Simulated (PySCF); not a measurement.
# What different calculations give for CH6OSi2 (SMILES C1O[SiH2][SiH2]1)

```csv
quantity,value,level,conditions
dipole moment,1.47 D,"M06-2X/def2-TZVP, PySCF",[1]
dipole moment,1.15 D,"PBE/def2-TZVP, PySCF",[1]
highest occupied level,-8.71 eV,"M06-2X/def2-TZVP, PySCF",[1]
highest occupied level,-6.52 eV,"PBE/def2-TZVP, PySCF",[1]
mean static polarisability,67.9 bohr³,"M06-2X/def2-TZVP, PySCF",[1]
mean static polarisability,71.0 bohr³,"PBE/def2-TZVP, PySCF",[1]
orbital gap,9.07 eV,"M06-2X/def2-TZVP, PySCF",[1]
orbital gap,5.20 eV,"PBE/def2-TZVP, PySCF",[1]
```

[1] gas phase, geometry TPSSh-D3(BJ)/def2-SVP.

Each value carries the errors of the level beside it; levels differ from row to row.
